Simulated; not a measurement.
Ti$_{2}$Cu:
```
Ti2Cu
1.0
   -1.46115     1.46115     5.34079
    1.46115    -1.46115     5.34079
    1.46115     1.46115    -5.34079
Ti Cu
2 1
Direct
  0.66130   0.66130   0.00000
  0.33870   0.33870   0.00000
  0.00000   0.00000   0.00000
```

Relaxed with r²SCAN. Special points in fractions of this cell's reciprocal vectors: Γ (0.000, 0.000, 0.000); X (0.000, 0.000, 0.500); P (0.250, 0.250, 0.250); N (0.000, 0.500, 0.000); M (0.500, 0.500, -0.500); S (0.269, 0.731, -0.269); S0 (-0.269, 0.269, 0.269); R (-0.037, 0.037, 0.500); G (0.500, 0.500, -0.037).

Q: List the band energies nearest the Fermi level at these points for plane-wave PAW r²SCAN.

A: In eV from the Fermi level; about four levels below and three above (degenerate sets whole), none deeper than 8.9 eV; points with the same levels are listed once.

| k | below | above |
|---|---|---|
| Γ | -3.19 -3.19 -2.97 -1.51 -0.93 | 0.49 1.49 1.49 |
| X | -1.86 -1.58 -0.81 -0.80 | 1.47 2.11 2.65 |
| P | -2.31 -1.58 -1.58 -1.58 | 0.37 0.37 2.23 |
| N | -3.21 -1.86 -1.32 -0.68 | 0.07 0.56 0.70 |
| M | -3.19 -3.19 -2.96 -1.23 -0.75 | 0.29 1.06 1.06 |
| S | -1.63 -1.63 -0.44 -0.21 | 0.35 0.89 1.06 |
| R | -1.78 -1.61 -0.92 -0.82 | 1.38 2.12 2.63 |

Space group I4/mmm (MoSi2 or CaC2 type). The workflow started from a Materials Project entry (that database holds measured and hypothetical structures alike); the Crystallography Open Database copy checked does not list it. With Ti and Cu taken as one species the cell has the higher symmetry I4/mmm, so it may be an ordered model of a mixed-site phase. Its standing as an ambient phase is unchecked. Symmetry was held in the r²SCAN relaxation; whether a distortion lowers the energy is not shown. No spin polarisation was allowed.

Potentials: the later of the program's two PAW sets.
